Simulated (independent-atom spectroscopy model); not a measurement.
PrLuO₃: electron backscattering and penetration

Material: PrLuO₃, density 8.531 g/cm³ (from a DFT-relaxed cell). Monte Carlo simulation with 6000 electron tracks, free-atom Dirac elastic cross sections and the Joy-Luo stopping power; no straggling, secondaries or channelling.

Beam tilt 0° from the normal.

```
beam (keV)  backscatter coefficient  mean exit energy / beam energy  depth holding 99 % of tracks (nm)  median deposition depth (nm)  radius holding 90 % of exits (nm)
         3                     0.37                            0.72                                 67                            19                                 30
        10                     0.39                            0.73                                370                           110                                200
        20                     0.41                            0.74                               1100                           330                                590
```

Run: 1.2 s of CPU time on 1 thread of Intel(R) Xeon(R) Processor @ 2.60GHz (shared host), peak memory 0.87 GiB.
